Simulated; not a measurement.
GaAs:
```cif
data_As4Ga4
_chemical_formula_sum 'Ga4 As4'
_space_group_name_H-M_alt 'P63mc'
_space_group_IT_number 186
_space_group_name_Hall 'P 6c -2c'
_cell_length_a 3.99998
_cell_length_b 3.99998
_cell_length_c 13.12718
_cell_angle_alpha 90.000
_cell_angle_beta 90.000
_cell_angle_gamma 120.000
loop_
_atom_site_label
_atom_site_type_symbol
_atom_site_symmetry_multiplicity
_atom_site_Wyckoff_symbol
_atom_site_fract_x
_atom_site_fract_y
_atom_site_fract_z
_atom_site_occupancy
Ga1 Ga 2 b 0.33333 0.66667 0.49988 1
As1 As 2 b 0.66667 0.33333 0.18773 1
Ga2 Ga 2 a 0.00000 0.00000 0.25039 1
As2 As 2 a 0.00000 0.00000 0.43699 1
```

Relaxed at zero pressure with the unnamed program at the r²SCAN level (PAW).

Q: The volume is raised by 6 % and shape and atoms relax at that volume. What pressure results, and how do the axes share the change?

A: -3.7 GPa; a 2.0 %, b 2.0 %, c 1.9 %; the energy rises by 17 meV/atom.

Q: The gap sampled on the k-mesh is 0.97 eV before. And after?

A: 0.51 eV.

Q: Give the new structure.

A: 
Space group P6₃mc (No. 186); a = b = 4.0796 Å, c = 13.3772 Å, α = β = 90.00°, γ = 120.00°

```tsv
atom	site	symmetry	x	y	z
Ga	2b	3m.	0.3333	0.6667	0.4998
As	2b	3m.	0.6667	0.3333	0.1878
Ga	2a	3m.	0.0000	0.0000	0.2503
As	2a	3m.	0.0000	0.0000	0.4370
```

The phase is kept; no other phase was compared at this pressure.

Space group P6_3mc. The start of the workflow was typed in or built on a structure type; the Crystallography Open Database copy checked does not list it. It is not the phase usual at ambient conditions (space group No. 216). The cell was relaxed with r²SCAN under the symmetry of its start; its stability against distortions is not shown here. Spin–orbit coupling is left out wherever it is not named.

Potentials: the later of the program's two PAW sets.
